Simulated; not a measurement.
## Y2AlSi2: strain energy, fitted

Y2AlSi2, Immm, a = 4.077 Å, b = 5.710 Å, c = 8.750 Å. The structure is a COD entry; whether it is the stable form wasn't checked. The program: r2SCAN, PAW, 500 eV, Γ-centred 10×6×4 mesh on 10 atoms, Gaussian smearing 0.10 eV; no spin polarisation. Series: equal strain along all axes, cell held, atoms relaxed; x is the strain in per cent. y is the free energy over the unstrained cell, V0 = 20.370 Å³/atom.

| x (%) | y (meV/atom) |
| --- | --- |
| -6.0 | ? |
| -4.0 | 97.38 |
| -2.0 | 23.01 |
| 0.0 | 0.00 |
| 2.0 | 19.43 |
| 4.0 | 74.02 |
| 6.0 | 157.26 |

Question: Fit y = c2 x² + c3 x³ to the other rows, turn c2 into a modulus, and predict the missing energy.

Answer: Least squares on the rows shown. y = 5.3834 x² − 0.17129 x³. In eV per unit strain² c2 is 53.83; the stiffness is B for this strain (E = 9/2 B V0 ε², shape held): 2 × 53.83 × 160.2 / (9 × 20.370) = 94 GPa. The unstrained cell keeps some stress along the strain, worth a slope of -0.27 meV/atom per %, which the form leaves out. At x = -6.0 the fit asked for gives 230.80 meV/atom. The run gave 233.60 meV/atom, so the fit is 2.80 meV/atom too low, 1.2 % of the span of the series, against an rms of 0.66 meV/atom on the fitted rows. The row lies outside the fitted range. With a term in x⁴ added, a fit to the same known rows predicts 236.29 meV/atom, which misses by about as much or more on the other side: the known rows don't fix the higher terms.

Wall times with 10 atoms in the input, where recorded: r2SCAN single point, 22 s; r2SCAN relaxation (6 runs), 77 to 92 s each. They ran on one thread of AMD EPYC 9R45 (Zen 5). Launch command: `dft run input.yaml --threads 1 --pin off --max-ram 2560MiB --backend cpu --events-out ev --progress --plain --runs-dir out`. Each time covers all that its run computed. The hosts were shared, so the times are rough. The program was a development build.
